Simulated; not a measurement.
An input:

Input:
```yaml
crystal:
  lattice:
    - [1.9870424559, -5.3776855981, 0.0]
    - [1.9870424559, 5.3776855981, 0.0]
    - [0.0, 0.0, 3.8971227351]
  atoms:
    - { symbol: Te, position: [0.6438521084, 0.3561478916, 0.75] }
    - { symbol: Pt, position: [0.8923740369, 0.1076259631, 0.75] }
    - { symbol: Te, position: [0.3561478916, 0.6438521084, 0.25] }
    - { symbol: Pt, position: [0.1076259631, 0.8923740369, 0.25] }
kpoints:
  mp_grid: { grid: [11, 11, 11] }
hamiltonian:
  xc: r2scan
  pseudopotentials: { kind: paw }
scf:
  occupations: { method: gaussian, width: 0.05 }
relax:
  f_tol: 0.002
  max_steps: 60
  cell: { stress_tol: 0.008 }
output: { eigenvalues: true }
```

Question: How many symmetry operations and irreducible k-points will the run report?

Answer: 8 operations, 216 of 1331 k-points.

Question: With a cutoff of 500 eV, how many plane waves at Γ?

Answer: 2123.

It took roughly 6 core-minutes on shared server cores.

Space group Cmcm. The start of the workflow was typed in or built on a structure type; neither database checked (COD, Materials Project) lists it. COD files the formula under space group No. 166, 194. Whether it is the stable phase at ambient conditions was not checked. Symmetry was held in the r²SCAN relaxation; whether a distortion lowers the energy is not shown. No spin polarisation was allowed. Spin–orbit coupling is left out wherever it is not named.

Potentials: the later of the program's two PAW sets.

The program is a plane-wave DFT code.
